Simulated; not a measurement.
Polymorphs of Re, each relaxed with DFT-LDA with PAW potentials:

A: bcc (W type) (Im-3m)
a = b = c = 3.070 Å, α = β = γ = 90.00°

```
atom  site  symmetry       x       y       z
----  ----  --------  ------  ------  ------
Re      2a      m-3m  0.0000  0.0000  0.0000
```

B: fcc (Cu type) (Fm-3m)
a = 3.8605 Å, b = 3.8605 Å, c = 3.8605 Å, α = 90.00°, β = 90.00°, γ = 90.00°

```
atom  site  symmetry       x       y       z
----  ----  --------  ------  ------  ------
Re      4a      m-3m  0.0000  0.0000  0.0000
```

C: 9R (Sm type) (R-3m)
a = b = 2.739 Å, c = 19.858 Å, α = β = 90.00°, γ = 120.00°

```tsv
atom	site	symmetry	x	y	z
Re	3a	-3m	0.0000	0.0000	0.0000
Re	6c	3m	0.0000	0.0000	0.2222
```

### Question
Order them by energy per atom at 0 K (lowest first) at the level LDA.

### Answer
C (+0 meV/atom), B (+61 meV/atom), A (+328 meV/atom)

Not the usual ambient phase: A; B; C. Unstable at this level: A. All cells were relaxed under the symmetry of their starts (and spin orders); stability against distortions was not tested throughout. Rows with no word on spin ran without spin polarisation. Spin–orbit coupling is left out wherever it is not named.

Energies hold the estimated change up to a 700 eV cutoff; steps of a few meV lie near the error of the meshes.

Potentials: the later of the program's two PAW sets.
